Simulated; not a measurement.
Input and command of a calculation (plane waves; scalar-relativistic PAW potentials unless the input names others):

```yaml
crystal:
  lattice:
    - [2.731756133, 0.0, 0.0]
    - [-0.9105853777, 2.5755243816, 0.0]
    - [0.0, 0.0, 25.6914086276]
  atoms:
    - { symbol: W, position: [0.5, 0.5, 0.330849901], spin: 2.0 }
    - { symbol: W, position: [0.0, 0.0, 0.4176676218] }
    - { symbol: W, position: [0.5, 0.5, 0.504557248] }
    - { symbol: W, position: [0.0, 0.0, 0.5882011991] }
    - { symbol: B, position: [0.5, 0.5, 0.6894987887] }
basis:
  ecutwfc: 420
kpoints:
  mp_grid: { grid: [11, 11, 1] }
hamiltonian:
  xc: pbesol
scf:
  occupations: { method: gaussian, width: 0.1 }
  max_iter: 75
output:
  forces: true
  eigenvalues: true
  stress: true
efield:
  axis: 3
  dipole_correction: true
  ramp_width: 0.04
```

```bash
dft run input.yaml --threads 1 --pin off --max-ram 2560MiB --backend cpu --events-out ev --progress --plain --runs-dir out
```

Task: What is wrong with this input?

Result: The program refuses it, because of a moment without spin polarisation (crystal.atoms[0].spin: not typed → 2.0). Without that key it is accepted.

Abridged log:
```
Error: inconsistent input (magnetization.spin_polarized): false but per-atom `spin:`, `per_species`, `initial_magnetization`, `magnetic_field`, or `spin_locking` is set
```